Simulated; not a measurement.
## Is this SnCl stable against decomposition?

All numbers below come from DFT PBE, scalar-relativistic, plane waves, PAW. Settings: cutoff 420 eV, Γ-centred meshes spaced at most about 0.3 Å⁻¹, and about 0.25 Å⁻¹ or finer for metals (2π included), Gaussian smearing. No spin polarisation.

Energies over the elements count from the elements' standard structures at the same level (Cl₂ as a molecule), with no fitted energy shifts. The references include grey tin.

All energies are static (0 K, no zero-point motion). Weakly bound directions are ill-defined at this level, which has no dispersion term (SnCl2 Pnma).

The competitors are the elements and 2 reference phases of this chemical system (from databases or known types: SnCl2, SnCl4), relaxed at the same level; other known phases may be missing.

The candidate was reached from: random cell.

Space group Fd-3m:1 (No. 227). a = 7.343 Å, b = 7.343 Å, c = 7.343 Å, α = 90.00°, β = 90.00°, γ = 90.00°
```
atom  site  symmetry       x       y       z
  Sn    8b      -43m  0.2500  0.7500  0.2500
  Cl    8a      -43m  0.2500  0.2500  0.2500
```

The lowest competing mixture at this composition:

```tsv
phase	space group	source	share of atoms	ΔE_f (eV/atom)
Sn	-	element	0.2500	0.000
SnCl2	Pnma (No. 62)	Materials Project	0.7500	-1.047
```

Problem. What are the hull's energy here, the candidate's formation energy and its margin?

Solution. The hull lies at -0.785 eV/atom, the weighted sum of the last column. The candidate has -0.250 eV/atom, which is 0.54 eV/atom above it. The candidate matches no cell in the subsets of the Crystallography Open Database and the Materials Project at hand. A phase this far over the hull is unlikely to be made.
